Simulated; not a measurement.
**Question.** Si3N4 in space group Fd-3m (No. 227; Si on 16c, Si on 8b, N on 32e) is relaxed with plane-wave PAW r²SCAN. What lattice parameters of the conventional cell result?

**Answer.** a = 7.730 Å.

**Question.** Give the free coordinates with the occupied sites.

**Answer.** In one choice of origin and axes:

```tsv
atom	site	symmetry	x	y	z
Si	16c	.-3m	0.1250	0.1250	0.1250
Si	8b	-43m	0.5000	0.5000	0.5000
N	32e	.3m	0.3676	0.3676	0.3676
```

**Question.** Is it a metal or does it have a gap at this level?

**Answer.** A gap of 4.03 eV.

Symmetry was held in the r²SCAN relaxation.

Potentials: the later of the program's two PAW sets.
